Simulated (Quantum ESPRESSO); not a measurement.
# Band energies of AlPO4

```xyz
12
Lattice="3.5273 -3.5396 0.0000 3.5273 3.5396 0.0000 0.0000 0.0000 6.9466" Properties=species:S:1:pos:R:3 pbc="T T T"
O      2.3455     0.4841     2.1178
O      4.7090    -0.4841     5.5912
O      2.3455    -0.4841     4.8288
O      4.7090     0.4841     1.3555
O      3.8927     2.2302     2.9378
O      3.1618    -2.2302     6.4111
O      3.8927    -2.2302     4.0088
O      3.1618     2.2302     0.5355
Al     1.3720     0.0000     3.4733
Al     5.6825     0.0000     0.0000
P      3.5273     1.3650     1.7367
P      3.5273    -1.3650     5.2100
```

norm-conserving LDA (Quantum ESPRESSO, 84 Ry, without SOC); path ΓXSRAZΓYX1A1TY,ZT; energies in eV from the valence-band maximum.

```csv
k (1/Å),point,band 28,band 29,band 30,band 31,band 32,band 33,band 34,band 35
0.00,Γ,-0.80,-0.59,-0.32,-0.28,0.00,5.52,8.07,8.94
0.44,,-0.71,-0.61,-0.52,-0.39,-0.23,6.66,8.67,8.76
0.89,X,-0.80,-0.54,-0.46,-0.44,-0.40,8.11,8.33,8.73
1.31,,-0.66,-0.55,-0.53,-0.45,-0.40,7.60,7.68,8.55
1.51,S,-0.65,-0.54,-0.53,-0.42,-0.40,7.42,7.54,8.56
1.74,,-0.74,-0.69,-0.64,-0.25,-0.25,7.59,7.66,8.50
1.97,R,-0.82,-0.72,-0.72,-0.16,-0.16,7.84,7.84,8.50
2.18,,-0.86,-0.70,-0.70,-0.19,-0.19,8.00,8.00,8.59
2.59,A,-0.84,-0.57,-0.57,-0.39,-0.39,8.60,8.60,9.18
2.95,,-0.89,-0.65,-0.65,-0.25,-0.25,7.86,7.86,9.04
3.30,,-0.78,-0.53,-0.53,-0.29,-0.29,6.87,6.87,9.18
3.48,Z,-0.76,-0.47,-0.47,-0.32,-0.32,6.72,6.72,9.10
3.71,,-0.65,-0.56,-0.47,-0.31,-0.09,5.86,7.71,8.77
3.93,Γ,-0.80,-0.59,-0.32,-0.28,0.00,5.52,8.07,8.94
4.08,,-0.78,-0.62,-0.34,-0.30,-0.03,5.67,8.08,8.99
4.38,,-0.77,-0.66,-0.46,-0.45,-0.22,6.68,8.16,8.61
4.67,,-0.76,-0.53,-0.50,-0.48,-0.37,7.99,8.19,8.63
4.82,Y,-0.80,-0.54,-0.46,-0.44,-0.40,8.11,8.33,8.73
4.82,X1,-0.80,-0.54,-0.46,-0.44,-0.40,8.11,8.33,8.73
5.12,,-0.83,-0.55,-0.54,-0.43,-0.38,8.40,8.58,8.96
5.27,A1,-0.84,-0.57,-0.57,-0.39,-0.39,8.60,8.60,9.18
5.27,T,-0.84,-0.57,-0.57,-0.39,-0.39,8.61,8.61,9.18
5.72,Y,-0.80,-0.54,-0.46,-0.44,-0.40,8.11,8.33,8.73
5.72,Z,-0.76,-0.47,-0.47,-0.32,-0.32,6.72,6.72,9.10
5.87,,-0.78,-0.51,-0.51,-0.29,-0.29,6.81,6.81,9.05
6.17,,-0.90,-0.64,-0.64,-0.23,-0.23,7.47,7.47,8.92
6.61,T,-0.84,-0.57,-0.57,-0.39,-0.39,8.61,8.61,9.18
```

The LDA gap is direct, 5.52 eV at Γ.

Geometry of the Materials Project entry, not relaxed at this level.

Letters of k points follow the standard setting of the lattice, whose axes may be ordered differently from the printed cell.
